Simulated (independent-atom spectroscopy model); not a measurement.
Calculated for a thin film: kinematic factor at the mean atomic weight, Rutherford cross section in the laboratory frame with L'Ecuyer screening, area = atoms × cross section. Energy loss, isotope splitting and nuclear resonances are left out, resolution is ideal, and atoms about as light as the ion give no peak. Conditions: 2.3 MeV ⁴He ions, scattering angle 120°.

Problem. Which composition gives this spectrum?

```tsv
energy (keV)	relative intensity
1903	100.0
2072	63.4
2109	42.8
```

In this model the signal per atom, relative to the largest, is 0.259 for the peak at 1903, 0.740 for the peak at 2072, 1.00 for the peak at 2109.

A. La₂InCu₂
B. La₂In₂Cu₉
C. LaIn₂Cu₉
D. La₂In₃Cu₁₈

Solution. C. Assignments: 1903 Cu, 2072 In, 2109 La. Intensity over signal per atom gives Cu 100.0/0.259 ≈ 390, In 63.4/0.740 ≈ 86, La 42.8/1.00 ≈ 43, in the ratio 9 : 2 : 1.
